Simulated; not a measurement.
CsPbF3:
```xyz
5
Lattice="4.8147 0.0000 0.0000 0.0000 4.8147 0.0000 0.0000 0.0000 4.8147" Properties=species:S:1:pos:R:3 pbc="T T T"
Cs     2.4073     2.4073     2.4073
Pb     0.0000     0.0000     0.0000
F      0.0000     2.4073     0.0000
F      2.4073     0.0000     0.0000
F      0.0000     0.0000     2.4073
```

Relaxed with PBEsol. Special points in fractions of this cell's reciprocal vectors: Γ (0.000, 0.000, 0.000); X (0.000, 0.500, 0.000); M (0.500, 0.500, 0.000); R (0.500, 0.500, 0.500).

Question: List the band energies nearest the valence-band maximum at these points for PBEsol with spin–orbit coupling in a plane-wave PAW code.

Answer: In eV from the valence-band maximum; about four levels below and three above (degenerate sets whole), none deeper than 8.9 eV; points with the same levels are listed once.

```csv
k,below,above
Γ,-3.54 -3.54 -3.54 -3.54,4.41 4.41 4.63 4.63 4.63 4.63
X,-3.62 -3.62 -2.03 -2.03,2.84 2.84 4.80 4.80
M,-3.42 -3.42 -0.94 -0.94,2.71 2.71 4.08 4.08
R,-3.40 -3.40 -3.40 -3.40 0.00 0.00,1.53 1.53 2.96 2.96 2.96 2.96
```

Space group Pm-3m (cubic perovskite). The workflow started from a Materials Project entry (that database holds measured and hypothetical structures alike); the Crystallography Open Database files this formula in space group No. 221, but the cells were not matched. Its standing as an ambient phase is unchecked. Symmetry was held in the PBEsol relaxation; its stability against distortions is not shown here.

Potentials: the later of the program's two PAW sets.
